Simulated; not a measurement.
A run. Input:

Input:
```yaml
crystal:
  lattice:
    - [3.7499998856, 0.0, 0.0]
    - [-1.8749999428, 3.2475951651, 0.0]
    - [0.0, 0.0, 6.07]
  atoms:
    - { symbol: La, position: [0.3333333333, 0.6666666667, 0.25] }
    - { symbol: La, position: [0.6666666667, 0.3333333333, 0.75] }
kpoints:
  mp_grid: { grid: [10, 10, 6] }
basis: { xc_grid: 2 }
hamiltonian:
  xc: pbesol
  pseudopotentials: { paw: { folder: ./paw }, kind: paw }
scf:
  occupations: { method: gaussian, width: 0.1 }
relax:
  f_tol: 0.02
  max_steps: 150
  cell: {}
output: { eigenvalues: true }
```

Output (shortened):

```
Pseudopotential: La, paw, valence charge 11
Functional definition: PBEsol
Crystal: 2 atoms, lattice volume = 73.923 Å³
Basis set: ecut = 420 eV, 1437 PW (Γ), exchange–correlation on 54×54×90 points (8 copies of the dense FFT grid, shifted against one another)
Bands: 15, of which v1, the nominal top of the filled ones, is band 11 counted from 1 (10 counted from 0)
Symmetry: 24 space group operations
Space group: P63/mmc (ITA 194), of the structure as read, at distance tolerance 4.2e-5 Å
k-points: 56 of 600
SCF iter   1: F=—  HF=-12323.012055 eV  |F-HF|=—  |Δ(HF+E_count)|=         —  Δρ=2.09e-2  dr2=3.78e-1  ethr=3.10e-3  ⟨swp⟩=5.9  Hψ=4766  notcnv=0
preconditioner: auto → Kerker (q_TF=auto, 2.229 Å⁻¹)
SCF iter   2: F=—  HF=-12322.907615 eV  |F-HF|=—  |Δ(HF+E_count)|=   1.04e-1  Δρ=1.13e-2  dr2=1.18e-1  ethr=1.72e-3  ⟨swp⟩=3.9  Hψ=1753  notcnv=0  defer=7
SCF iter   3: F=—  HF=-12322.855080 eV  |F-HF|=—  |Δ(HF+E_count)|=   5.25e-2  Δρ=1.58e-3  dr2=1.65e-3  ethr=5.38e-4  ⟨swp⟩=4.5  Hψ=2011  notcnv=0  defer=7
SCF iter   4: F=—  HF=-12322.855529 eV  |F-HF|=—  |Δ(HF+E_count)|=   4.49e-4  Δρ=7.59e-4  dr2=5.69e-4  ethr=7.49e-6  ⟨swp⟩=3.0  Hψ=1957  notcnv=0  defer=7
SCF iter   5: F=—  HF=-12322.855349 eV  |F-HF|=—  |Δ(HF+E_count)|=   1.80e-4  Δρ=9.81e-5  dr2=9.40e-6  ethr=2.59e-6  ⟨swp⟩=2.2  Hψ=1612  notcnv=0  defer=7
SCF iter   6: F=—  HF=-12322.855347 eV  |F-HF|=—  |Δ(HF+E_count)|=   1.18e-6  Δρ=1.99e-5  dr2=2.28e-7  ethr=4.27e-8  ⟨swp⟩=2.5  Hψ=1345  notcnv=0  defer=7
SCF iter   7: F=-12322.855347 eV  HF=-12322.855347 eV  |F-HF|=5.71e-9  |Δ(HF+E_count)|=   3.58e-8  Δρ=4.74e-6  dr2=1.67e-8  ethr=4.55e-10  ⟨swp⟩=9.6  Hψ=5483  notcnv=0
SCF 1 converged in 7 iterations: F = -12322.855347 eV  dr2 = 1.67e-8
relax step   1: F+E_penalty+E_count = -12322.85534745 eV  Δ(F+E_penalty+E_count) = +0.000e0 eV  max|allowed force component| = 3.701e-17 eV/Å  Δτ_max = 0.0000 Å  P = -1.801 GPa  Ω = 73.923 Å³  (7 SCF iters, dr2 threshold 1.00e-7 eV, accepted)
Crystal: 2 atoms, lattice volume = 70.455 Å³
Basis set: ecut = 420 eV, 1387 PW (Γ), exchange–correlation on 54×54×90 points (8 copies of the dense FFT grid, shifted against one another)
iter 1 solved again at ethr=1.92e-5 eV; its pass at ethr=3.10e-3 eV (dr2=4.22e-3 eV) is discarded
SCF iter   1: F=—  HF=-12322.883760 eV  |F-HF|=—  |Δ(HF+E_count)|=         —  Δρ=2.08e-3  dr2=3.80e-3  ethr=1.92e-5  ⟨swp⟩=2.1  Hψ=7852  notcnv=0
preconditioner: auto → Kerker (q_TF=auto, 2.247 Å⁻¹)
SCF iter   2: F=—  HF=-12322.882670 eV  |F-HF|=—  |Δ(HF+E_count)|=   1.09e-3  Δρ=1.07e-3  dr2=1.05e-3  ethr=1.73e-5  ⟨swp⟩=2.2  Hψ=1121  notcnv=0
SCF iter   3: F=—  HF=-12322.882213 eV  |F-HF|=—  |Δ(HF+E_count)|=   4.56e-4  Δρ=1.15e-4  dr2=6.09e-6  ethr=4.79e-6  ⟨swp⟩=2.2  Hψ=1415  notcnv=0
SCF iter   4: F=—  HF=-12322.882216 eV  |F-HF|=—  |Δ(HF+E_count)|=   2.59e-6  Δρ=2.47e-5  dr2=7.21e-7  ethr=2.77e-8  ⟨swp⟩=2.2  Hψ=1471  notcnv=0
SCF iter   5: F=-12322.882215 eV  HF=-12322.882215 eV  |F-HF|=6.89e-9  |Δ(HF+E_count)|=   2.34e-7  Δρ=6.16e-6  dr2=2.13e-8  ethr=9.09e-10  ⟨swp⟩=10.4  Hψ=6158  notcnv=0
SCF 2 converged in 5 iterations: F = -12322.882215 eV  dr2 = 2.13e-8
relax step   2: F+E_penalty+E_count = -12322.88221545 eV  Δ(F+E_penalty+E_count) = -2.687e-2 eV  max|allowed force component| = 5.898e-17 eV/Å  Δτ_max = 0.0000 Å  P = -0.638 GPa  Ω = 70.455 Å³  energy of the carried Pulay correction = +8.957e-5 eV  (5 SCF …
Crystal: 2 atoms, lattice volume = 68.655 Å³
Basis set: ecut = 420 eV, 1315 PW (Γ), exchange–correlation on 54×54×90 points (8 copies of the dense FFT grid, shifted against one another)
iter 1 solved again at ethr=6.14e-6 eV; its pass at ethr=3.10e-3 eV (dr2=1.35e-3 eV) is discarded
SCF iter   1: F=—  HF=-12322.886506 eV  |F-HF|=—  |Δ(HF+E_count)|=         —  Δρ=1.24e-3  dr2=1.33e-3  ethr=6.14e-6  ⟨swp⟩=2.0  Hψ=8228  notcnv=0
preconditioner: auto → Kerker (q_TF=auto, 2.257 Å⁻¹)
SCF iter   2: F=—  HF=-12322.886126 eV  |F-HF|=—  |Δ(HF+E_count)|=   3.79e-4  Δρ=6.52e-4  dr2=3.85e-4  ethr=6.04e-6  ⟨swp⟩=1.6  Hψ=939  notcnv=0
SCF iter   3: F=—  HF=-12322.885969 eV  |F-HF|=—  |Δ(HF+E_count)|=   1.58e-4  Δρ=8.25e-5  dr2=3.00e-6  ethr=1.75e-6  ⟨swp⟩=2.3  Hψ=1392  notcnv=0
SCF iter   4: F=—  HF=-12322.885969 eV  |F-HF|=—  |Δ(HF+E_count)|=   5.54e-7  Δρ=2.89e-5  dr2=8.63e-7  ethr=9.09e-10  ⟨swp⟩=11.0  Hψ=6562  notcnv=0
SCF iter   5: F=-12322.885969 eV  HF=-12322.885969 eV  |F-HF|=2.57e-9  |Δ(HF+E_count)|=   3.03e-7  Δρ=4.04e-6  dr2=1.18e-8  ethr=9.09e-10  ⟨swp⟩=5.2  Hψ=4727  notcnv=0
SCF 3 converged in 5 iterations: F = -12322.885969 eV  dr2 = 1.18e-8
relax step   3: F+E_penalty+E_count = -12322.88596878 eV  Δ(F+E_penalty+E_count) = -3.753e-3 eV  max|allowed force component| = 1.041e-16 eV/Å  Δτ_max = 0.0000 Å  P = +0.036 GPa  Ω = 68.655 Å³  energy of the carried Pulay correction = +1.380e-4 eV  (5 SCF …
Crystal: 2 atoms, lattice volume = 68.687 Å³
iter 1 solved again at ethr=9.96e-8 eV; its pass at ethr=3.10e-3 eV (dr2=2.19e-5 eV) is discarded
SCF iter   1: F=—  HF=-12322.886114 eV  |F-HF|=—  |Δ(HF+E_count)|=         —  Δρ=1.67e-4  dr2=2.92e-5  ethr=9.96e-8  ⟨swp⟩=3.3  Hψ=7954  notcnv=0
preconditioner: auto → Kerker (q_TF=auto, 2.257 Å⁻¹)
SCF iter   2: F=—  HF=-12322.886108 eV  |F-HF|=—  |Δ(HF+E_count)|=   6.09e-6  Δρ=1.06e-4  dr2=1.22e-5  ethr=9.96e-8  ⟨swp⟩=1.0  Hψ=840  notcnv=0
SCF iter   3: F=-12322.886104 eV  HF=-12322.886104 eV  |F-HF|=6.12e-9  |Δ(HF+E_count)|=   3.59e-6  Δρ=1.13e-5  dr2=4.97e-8  ethr=2.97e-10  ⟨swp⟩=7.1  Hψ=5931  notcnv=0
SCF 4 converged in 3 iterations: F = -12322.886104 eV  dr2 = 4.97e-8
relax step   4: F+E_penalty+E_count = -12322.88610417 eV  Δ(F+E_penalty+E_count) = -1.354e-4 eV  max|allowed force component| = 6.939e-18 eV/Å  Δτ_max = 0.0000 Å  P = +0.014 GPa  Ω = 68.687 Å³  energy of the carried Pulay correction = +1.373e-4 eV  (3 SCF …
Crystal: 2 atoms, lattice volume = 68.688 Å³
iter 1 solved again at ethr=2.33e-7 eV; its pass at ethr=3.10e-3 eV (dr2=5.12e-5 eV) is discarded
SCF iter   1: F=—  HF=-12322.886197 eV  |F-HF|=—  |Δ(HF+E_count)|=         —  Δρ=2.48e-4  dr2=6.61e-5  ethr=2.33e-7  ⟨swp⟩=3.2  Hψ=7981  notcnv=0
preconditioner: auto → Kerker (q_TF=auto, 2.257 Å⁻¹)
SCF iter   2: F=—  HF=-12322.886184 eV  |F-HF|=—  |Δ(HF+E_count)|=   1.31e-5  Δρ=1.58e-4  dr2=2.77e-5  ethr=2.33e-7  ⟨swp⟩=1.0  Hψ=840  notcnv=0
SCF iter   3: F=—  HF=-12322.886176 eV  |F-HF|=—  |Δ(HF+E_count)|=   8.05e-6  Δρ=1.72e-5  dr2=1.23e-7  ethr=1.26e-7  ⟨swp⟩=2.6  Hψ=1309  notcnv=0
SCF iter   4: F=—  HF=-12322.886176 eV  |F-HF|=—  |Δ(HF+E_count)|=   2.65e-7  Δρ=3.42e-6  dr2=1.05e-8  ethr=8.94e-11  ⟨swp⟩=8.7  Hψ=5704  notcnv=0
SCF iter   5: F=-12322.886176 eV  HF=-12322.886176 eV  |F-HF|=7.82e-11  |Δ(HF+E_count)|=  6.82e-10  Δρ=7.08e-7  dr2=1.89e-10  ethr=4.77e-11  ⟨swp⟩=2.5  Hψ=3181  notcnv=0
SCF 5 converged in 5 iterations: F = -12322.886176 eV  dr2 = 1.89e-10
relax step   5: F+E_penalty+E_count = -12322.88617638 eV  Δ(F+E_penalty+E_count) = -7.221e-5 eV  max|allowed force component| = 3.701e-17 eV/Å  Δτ_max = 0.0000 Å  P = +0.000 GPa  Ω = 68.688 Å³  energy of the carried Pulay correction = +1.375e-4 eV  (5 SCF …
Crystal: 2 atoms, lattice volume = 68.688 Å³
Basis set: ecut = 420 eV, 1315 PW (Γ), exchange–correlation on 50×50×80 points (8 copies of the dense FFT grid, shifted against one another)
iter 1 solved again at ethr=7.46e-8 eV; its pass at ethr=3.10e-3 eV (dr2=1.64e-5 eV) is discarded
SCF iter   1: F=—  HF=-12322.886066 eV  |F-HF|=—  |Δ(HF+E_count)|=         —  Δρ=1.97e-5  dr2=2.86e-8  ethr=7.46e-8  ⟨swp⟩=4.0  Hψ=7597  notcnv=0
preconditioner: auto → Kerker (q_TF=auto, 2.257 Å⁻¹)
SCF iter   2: F=—  HF=-12322.886059 eV  |F-HF|=—  |Δ(HF+E_count)|=   6.26e-6  Δρ=1.06e-5  dr2=1.01e-8  ethr=1.30e-10  ⟨swp⟩=2.4  Hψ=1495  notcnv=0
SCF iter   3: F=—  HF=-12322.886059 eV  |F-HF|=—  |Δ(HF+E_count)|=   3.71e-8  Δρ=4.37e-7  dr2=4.79e-11  ethr=4.60e-11  ⟨swp⟩=2.0  Hψ=1460  notcnv=0
SCF iter   4: F=-12322.886059 eV  HF=-12322.886059 eV  |F-HF|=5.46e-12  |Δ(HF+E_count)|=  1.15e-10  Δρ=1.24e-7  dr2=2.46e-12  ethr=1.00e-12  ⟨swp⟩=9.9  Hψ=5204  notcnv=0
SCF 6 converged in 4 iterations: F = -12322.886059 eV  dr2 = 2.46e-12
relax step   6: F+E_penalty+E_count = -12322.88605947 eV  Δ(F+E_penalty+E_count) = +1.169e-4 eV  max|allowed force component| = 3.701e-17 eV/Å  Δτ_max = 0.0000 Å  P =  0.000 GPa  Ω = 68.688 Å³  stress off target by 1.39e-3 GPa  SCF on the basis re-selected at …
basis re-selected at this cell: Δ(F+E_penalty+E_count) = +1.169e-4 eV, ΔP = -0.001 GPa vs the last step
the relaxation is at rest under the 24 symmetry operations that the run kept from its start: a minimum is not shown …
SCF converged after 4 iterations
Stability not checked: this state was not tested for a lower state beside it, because too few of the mixer's solves of this state at the end of the SCF gave a …
Free energy (F): -12322.886059 eV
Harris-Foulkes:  -12322.886059 eV  (|F-HF|=5.46e-12)
Internal energy: -12322.869400 eV  (E = F + TS)
E sigma→0 (E₀):  -12322.877730 eV
Entropy (-TS):   -0.016660 eV (-8.330 meV/atom)
Fermi energy:    11.844978 eV
--- Per-component energies (eV) ---
  E_band       = -69.884917
  E_kinetic    = 375.203709
  E_local      = -588.076169  (includes V_loc(G=0)·N_el)
  E_nonlocal   = 177.189109
  E_hartree    = 201.931092
  E_xc         = -284.446082
  E_vxc        = -290.455899  (∫ρ·V_xc dr)
  E_paw        = -10656.872182  (= ΣΔE_a)
  E_vpaw       = -147.607840  (= ΣTr[D̂ρ^β])
  E_aug_tail   = -0.000001  (compensation charges beyond the density's cutoff)
  E_ewald      = -1548.136947
  E_core_change = 0.338072  (= ΣΔE_core)
  E_smearing   = -0.016660  (= −TS)
  E_closure    = 0.000000  (closes the sum)
  Σ components = -12322.886059   (vs F -12322.886059, Δ=0.00e0)
  [band-id]    e_kinetic+e_local+e_nonlocal+2·e_hartree+e_vxc+e_vpaw+e_augmentation_tail = -69.884909   (vs E_band -69.884917, Δ=8.40e-6)
--- Forces (eV/Å), atoms counted from 1 ---
  atom   1  La     0.00000000     0.00000000     0.00000000
  atom   2  La     0.00000000     0.00000000     0.00000000
  max |Σ_I F_I| component: 9.25e-18 eV/Å
--- Stress (GPa, compression-positive) ---
        0.000056       0.000000       0.000000
        0.000000       0.000056       0.000000
        0.000000       0.000000      -0.001388
  P = ⅓ Tr σ = -0.0004 GPa (-0.004 kbar)
--- Band table (eV; the first three rows and the last of 56) ---
  k-point 0: bands = ["-20.8908", "-20.6279", "-5.3771", "-3.8643", "-3.8643", "-3.6473", "-3.6473", "-3.6430", "8.6892", "10.0027", "12.8879", "13.2424", "13.2424", "13.4038", "13.4806"]
  k-point 1: bands = ["-20.8738", "-20.6462", "-5.2752", "-3.8500", "-3.8500", "-3.7781", "-3.6621", "-3.6621", "8.9208", "10.0582", "12.8174", "13.2325", "13.2340", "13.2340", "13.3390"]
  k-point 2: bands = ["-20.8271", "-20.6957", "-4.9887", "-4.1297", "-3.8110", "-3.8110", "-3.7025", "-3.7025", "9.4970", "10.1572", "12.5392", "12.9221", "13.2388", "13.2427", "13.2427"]
  k-point 55: bands = ["-20.5593", "-20.5593", "-5.0772", "-5.0772", "-4.6604", "-4.6604", "-3.9542", "-3.9542", "10.9951", "10.9951", "11.7379", "11.7379", "12.8674", "12.8674", "13.3696"]
--- Relaxed structure (5 steps of the walk, 5 accepted, 1 SCFs on fresh bases) ---
  F+E_penalty+E_count = -12322.88605947 eV   max|allowed force component| = 3.701e-17 eV/Å   (the final SCF, on the basis selected at the relaxed cell)
  cell:  # Å, volume = 68.6878 Å³
    - [3.6435286216685427, 0.0, 3.061293983021665e-18]
    - [-1.8217643108342714, 3.155388345780659, -1.5306469915108299e-18]
    - [4.955214678365475e-18, 0.0, 5.9745458553763005]
  atoms:
    - { symbol: La, position: [0.3333333333333333, 0.6666666666666666, 0.25000000000000006] }
    - { symbol: La, position: [0.6666666666666666, 0.3333333333333333, 0.75] }
```

Cost: around 30 core-seconds (rough) on shared cores.

Space group P6_3/mmc (hcp (Mg type)). The workflow started from an entry of the Crystallography Open Database (COD). Its sites differ from those of the usual phase in this space group: another stacking or structure type. The PBEsol relaxation kept the symmetry of its start; whether a distortion lowers the energy is not shown. Scalar-relativistic: spin–orbit coupling is off unless named, which matters more the heavier the elements.

Potentials: the earlier of the program's two PAW sets. The files were generated under PBE; for other functionals the program regenerates the frozen cores, and for LDA and PBEsol the local potential too.

The program is a plane-wave DFT code.
